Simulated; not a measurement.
Consider the following.

Ga:
```xyz
2
Lattice="2.9190 0.0000 0.0000 -1.4595 2.5279 0.0000 0.0000 0.0000 4.8230" Properties=species:S:1:pos:R:3 pbc="T T T"
Ga     0.0000     1.6853     3.6172
Ga     1.4595     0.8426     1.2057
```

This is the PBEsol-relaxed structure. Tensor components refer to the Cartesian frame of this cell.

Problem. All from the unnamed program at the PBEsol level (PAW), unless another level is named. Estimate the bulk modulus (Birch–Murnaghan fit).

Solution. 59.3 GPa.

Problem. Next, the elastic constants (relaxed ions, GPa)?

Solution. C11 = 64.2, C12 = 60.9, C13 = 50.5, C33 = 78.7, C44 = -3.2.

Problem. Give the highest zone-centre frequency.

Solution. 161 cm⁻¹.

Space group P6_3/mmc (hcp (Mg type)). The start of the workflow was typed in or built on a structure type; neither database checked (COD, Materials Project) lists it. It is not the phase usual at ambient conditions (space group No. 64). Symmetry was held in the PBEsol relaxation. At this level the phase is mechanically unstable. As this level gives no gap, shear constants depend on the k-mesh and smearing (Fermi–Dirac, 0.1 eV here). As this level gives no gap, phonon frequencies hold no LO–TO term and depend on the k-mesh and smearing (Fermi–Dirac, 0.1 eV here). On the denser mesh and wider smearing of the elastic run this cell carries a stress of 0.3 GPa.

Potentials: the earlier of the program's two PAW sets. The files were generated under PBE; for other functionals the program regenerates the frozen cores, and for LDA and PBEsol the local potential too.
